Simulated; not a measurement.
A starting guess for SnC:

```
CELL_PARAMETERS angstrom
      3.07935     0.00000     0.00000
      0.00000     3.07935     0.00000
      0.00000     0.00000     3.07935
ATOMIC_POSITIONS crystal
  Sn 0.00000 0.00000 0.00000
  C  0.50000 0.50000 0.50000
```

Problem. What pressure does plane-wave PAW PBE find here?

Solution. 3.1 GPa.

Problem. Cell and atoms are relaxed under the start's symmetry. What changes?

Solution. The volume grows by 2.9 % and the energy changes by -4 meV/atom; space group Pm-3m. Structure at the end of this first relaxation, on a coarse k-mesh:
```
CELL_PARAMETERS angstrom
      3.10837     0.00000     0.00000
      0.00000     3.10837     0.00000
      0.00000     0.00000     3.10837
ATOMIC_POSITIONS crystal
  Sn 0.00000 0.00000 0.00000
  C  0.50000 0.50000 0.50000
```

A made-up cell: these elements were put on the sites of a structure type; neither database checked (COD, Materials Project) lists it. Its standing as an ambient phase is unchecked. The PBE relaxation kept the symmetry of its start; whether a distortion lowers the energy is not shown. Spin–orbit coupling is left out wherever it is not named.

Potentials: the later of the program's two PAW sets.
